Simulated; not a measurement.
VO2 (rutile, P4_2/mnm) at seven volumes, DFT-r²SCAN with PAW potentials, shape and atoms relaxed at each. One row is withheld.

| V (Å³/atom) | P (GPa) |
|---|---|
| 8.846 | 29.62 |
| 9.138 | 17.96 |
| 9.429 | 8.14 |
| 9.721 | 0.00 |
| 10.013 | ? |
| 10.304 | -11.47 |
| 10.596 | -15.58 |

### Question
Fit the shown pressures and predict the withheld one.

### Answer
P = (3/2)B₀(x^(7/2) − x^(5/2))[1 + (3/4)(B′ − 4)(x − 1)] with x = (V₀/V)^(2/3). Least squares on the six rows gives V₀ = 9.728 Å³/atom, B₀ = 236 GPa, B′ = 5.94. At V = 10.013, x = 0.9809 and P = -6.25 GPa. The run itself gave -6.46 GPa.

This is a known high-temperature phase of the composition, computed here at zero pressure and temperature. Symmetry was held in the r²SCAN relaxation; whether a distortion lowers the energy is not shown. Spin order of the final state: ferromagnetic, chosen from 5 collinear starts compared on coarse meshes (ties went to the first, and starts can fall back to one state), not a proven ground state. Other orbital occupations within this spin state were not tried. No Hubbard U is applied.

Potentials: the later of the program's two PAW sets.
